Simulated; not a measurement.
## BaPtSb-type ThPdSi

The computed numbers are results of LDA, scalar-relativistic (no spin polarisation) in a plane-wave PAW code at 420 eV, 8×8×8 k-mesh, Gaussian smearing of 0.05 eV. The datasets are the program's generated set soft_2.

```
Th Pd Si
1.0
     4.30396    0.00000    0.00000
    -2.15198    3.72734    0.00000
     0.00000    0.00000    3.72949
Th Pd Si
1 1 1
Direct
  0.00000 0.00000 0.00000
  0.66667 0.33333 0.50000
  0.33333 0.66667 0.50000
```

The start was a prototype's sites filled with these elements, not a measured cell.

Cell and atoms are those of this level's equilibrium.

Path: Γ–M–K–Γ–A–L–H–A | L–M | H–K, with Γ = (0.000, 0.000, 0.000), M = (0.500, 0.000, 0.000), K = (0.333, 0.333, 0.000), A = (0.000, 0.000, 0.500), L = (0.500, 0.000, 0.500), H = (0.333, 0.333, 0.500) in reciprocal vectors of the calculation's cell.

Q: Is it a metal or an insulator, and if it has a gap, where are the band edges on this path?

A: A metal: bands cross the Fermi level.

Bands as a text map, energy in eV from the Fermi level (dashes), each leg drawn with the same width:
```
  5.57 |  **               *    *******   ***   *  *   *****    *    * *   
  5.14 |  * *             *    *  ****   ************   ****** **  **   *  
  4.71 | *** *           * ** *    * ****    ** *********    **  * ****    
  4.29 |***************** *****   *       ***             ***  *  *   ** **
  3.86 | *   **** **    **  * ****      **           *       ******    **  
  3.43 |  ***  *************    **     *              **        ***     ***
  3.00 |*******************************************************************
  2.57 |**************************** ******************** *****************
  2.14 |**********      ********   **************************************  
  1.71 |*******  *******  ************         ***********  ** **  ********
  1.29 |             *****                                    *         ***
  0.86 |           *****         *****                  **    **        * *
  0.43 |***   *******  *** **** *  ** *                * * ***  ***  *** * 
  0.00 |---******--------***---*-**--*-*--**********--*-*-*------****---*--
 -0.43 | *******            *  **     * **       ***** *       ******      
 -0.86 |***     **        *****        *       **   ****     ** *      *   
 -1.29 | **       *      *  *   *      **     *     *      **  *     **    
 -1.71 |   *       *    * **     *      ************ **   *   *    ** *    
 -2.14 |    *       *  * *        *     ****              ** *             
 -2.57 |             ** *          ***************************     **  ****
 -3.00 |     *         *                  ******    *  *  *****     *** ** 
 -3.43 |      **************          *   **********      *** ******   ****
 -3.86 |************** ************* ***** ************** ***************  
 -4.29 |   *****************    *****  ****************  ***    *****  ****
 -4.71 |****       *****  ******     ***********    ***** ****        **  *
 -5.14 |  **  *****     ****    *******         ****   ***    ********     
 -5.57 |    **                                                             
 -6.00 |                                                                   
        Γ      M      K      Γ      A      L      H      AL       MH      K
```

For elements this heavy, spin–orbit coupling would shift levels and gaps; it isn't included here.

The LDA single point behind this (3 atoms in its input) took 20 s (wall time) on 4 threads of Arm Neoverse N1, with a peak memory of 0.47 GiB. Command: `dft run input.yaml --threads 4 --pin off --max-ram 4096MiB --backend cpu --events-out ev --progress --plain --runs-dir out`. The host was shared, so the time is rough. The program was a development build.
